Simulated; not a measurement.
# ¹⁷O NMR of the central transition in Li7BiO6

Cell: a Materials Project structure (computed, not necessarily an observed phase).

```yaml
crystal:
  lattice:
    - [5.43463, 0.00000, 0.00000]
    - [2.67038, 4.78987, 0.00000]
    - [2.56904, 1.60444, 5.12273]
  atoms:
    - { symbol: Li, position: [0.11079, 0.74165, 0.61581] }
    - { symbol: Li, position: [0.47508, 0.14985, 0.61267] }
    - { symbol: Li, position: [0.35829, 0.33329, 0.98522] }
    - { symbol: Li, position: [0.62174, 0.63298, 0.06076] }
    - { symbol: Li, position: [0.50299, 0.89684, 0.37309] }
    - { symbol: Li, position: [0.91084, 0.23353, 0.35548] }
    - { symbol: Li, position: [0.80212, 0.49422, 0.62054] }
    - { symbol: Bi, position: [0.00916, 0.97947, 0.00466] }
    - { symbol: O, position: [0.09477, 0.37235, 0.78230] }
    - { symbol: O, position: [0.24408, 0.91699, 0.24176] }
    - { symbol: O, position: [0.62123, 0.22384, 0.23686] }
    - { symbol: O, position: [0.39948, 0.75260, 0.75710] }
    - { symbol: O, position: [0.78014, 0.09828, 0.73307] }
    - { symbol: O, position: [0.87929, 0.61909, 0.24269] }
```

Atoms are numbered from 1 in the order listed; like atoms form one site, named after its first atom.

Level of theory: DFT, PBE, plane waves and PAW, scalar-relativistic, 420 eV cutoff, Γ-centred 5×5×4 k-points, Fermi–Dirac smearing 0.02 eV.

¹⁷O has I = 5/2 and Q = -25.58 mb (Pyykkö 2018); at 14.1 T its Larmor frequency is ν₀ = 81.4 MHz. Only the quadrupole interaction is simulated: positions count from each site's isotropic chemical shift, and J coupling is left out, as are shift anisotropy and dipolar coupling, which fast spinning averages.

Question: What does the ¹⁷O spectrum (fast magic-angle spinning) show for each site?

Answer: 

| site | first shell | C_Q (MHz) | η | P_Q (MHz) | δ_QIS (ppm) | breadth (kHz) |
| --- | --- | --- | --- | --- | --- | --- |
| O9 | 4 Li at 1.84–2.13 Å, 1 Bi at 2.12 Å | -5.41 | 0.19 | 5.44 | -26.8 | 4.92 |
| O10 | 5 Li at 1.82–2.32 Å, 1 Bi at 2.11 Å | -5.39 | 0.02 | 5.39 | -26.3 | 4.62 |
| O11 | 5 Li at 1.91–2.20 Å, 1 Bi at 2.13 Å | -5.25 | 0.18 | 5.28 | -25.2 | 4.61 |
| O12 | 6 Li at 1.97–2.28 Å, 1 Bi at 2.14 Å | -5.32 | 0.09 | 5.33 | -25.7 | 4.60 |
| O13 | 5 Li at 1.93–2.25 Å, 1 Bi at 2.14 Å | -5.19 | 0.14 | 5.21 | -24.6 | 4.46 |
| O14 | 4 Li at 1.85–2.07 Å, 1 Bi at 2.10 Å | -6.20 | 0.08 | 6.21 | -34.9 | 6.24 |

δ_QIS = −(ν_Q²/30ν₀²)[I(I+1) − 3/4](1 + η²/3) × 10⁶ ppm with ν_Q = 3|C_Q|/[2I(2I−1)]; it falls as 1/B₀² in ppm, and the breadth as 1/B₀ in kHz.


Without spin–orbit coupling the gradients at and beside Bi can be off by some per cent, at some sites by more.

Time and hardware: the run behind this (14 atoms in its input) took 55 s of wall time on one thread of Intel Xeon Platinum 8259CL (Skylake/Cascade Lake). Launch command: `dft run input.yaml --threads 1 --pin off --max-ram 2560MiB --backend cpu --events-out ev --progress --plain --runs-dir out`. The host was shared, so the time is rough. The program was a development build.
